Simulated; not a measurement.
Nb3Au (A15 (Cr3Si type), Pm-3n) under volume change, PBEsol (plane waves, PAW), scaled uniformly.

| V (Å³/atom) | E − E(relaxed) (meV/atom) | P (GPa) |
|---|---|---|
| 15.768 | (withheld) | (withheld) |
| 16.288 | (withheld) | (withheld) |
| 16.808 | 10.3 | 6.53 |
| 17.327 | 0.0 | 0.00 |
| 17.847 | 9.3 | -5.56 |
| 18.367 | 35.2 | -10.29 |
| 18.887 | 75.3 | -14.31 |

**Question.** Fill in the missing entries.

**Answer.** 
- 15.768, E − E(relaxed) (meV/atom): 104.0
- 15.768, P (GPa): 23.25
- 16.288, E − E(relaxed) (meV/atom): 43.6
- 16.288, P (GPa): 14.21

**Question.** What does a third-order Birch–Murnaghan fit give for V₀, B₀ and B′?

**Answer.** V₀ = 17.33 Å³/atom, B₀ = 200 GPa, B′ = 4.4.

The first step of the workflow began from a Materials Project structure, measured or hypothetical; the Crystallography Open Database files this formula in space group No. 223, but the cells were not matched. Whether it is the stable phase at ambient conditions was not checked. The PBEsol relaxation kept the symmetry of its start; whether a distortion lowers the energy is not shown. The run is not spin-polarised. Scalar-relativistic: spin–orbit coupling is off unless named, which matters more the heavier the elements.

Potentials: the later of the program's two PAW sets.
